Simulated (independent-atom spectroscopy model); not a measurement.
X-ray reflectivity of Nb₂O₅ / TiO₂ / Si

Simulated: specular X-ray reflectivity by Parratt recursion with Névot-Croce roughness and Henke factors; no beam divergence or background; θ is the grazing angle of incidence, not 2θ. Photon energy 6930.3 eV; layers from the top.

```
layer  density (g/cm³)  thickness (nm)  roughness of its top (nm)
Nb₂O₅             4.27            3.37                       0.11
 TiO₂             4.05            29.5                       0.34
   Si             2.33       substrate                       0.79
```

```
θ (°)  log₁₀ R
 0.08    -0.01
 0.11    -0.02
 0.14    -0.02
 0.17    -0.03
  0.2    -0.04
 0.23    -0.05
 0.26    -0.06
 0.29    -0.09
 0.32    -0.18
 0.35    -0.57
 0.38    -0.96
 0.41    -0.96
 0.44    -1.47
 0.47    -1.66
  0.5    -1.48
 0.53    -1.64
 0.56    -2.09
 0.59    -2.18
 0.62    -1.97
 0.65    -2.02
 0.68    -2.34
 0.71    -2.65
 0.74    -2.47
 0.77    -2.36
  0.8    -2.50
 0.83    -2.83
 0.86    -2.97
 0.89    -2.77
 0.92    -2.71
 0.95    -2.88
 0.98    -3.18
 1.01    -3.23
 1.04    -3.06
 1.07    -3.02
  1.1    -3.19
 1.13    -3.45
 1.16    -3.47
 1.19    -3.32
 1.22    -3.29
 1.25    -3.44
 1.28    -3.67
 1.31    -3.68
 1.34    -3.55
 1.37    -3.53
  1.4    -3.66
 1.43    -3.85
 1.46    -3.87
 1.49    -3.76
 1.52    -3.74
 1.55    -3.84
```

The reflectivity stays below one half from 0.35° on. Away from its ends the grid shows 8 minima deeper than 0.02 in log₁₀ R, and log₁₀ R is -3.8 at 1.55°.
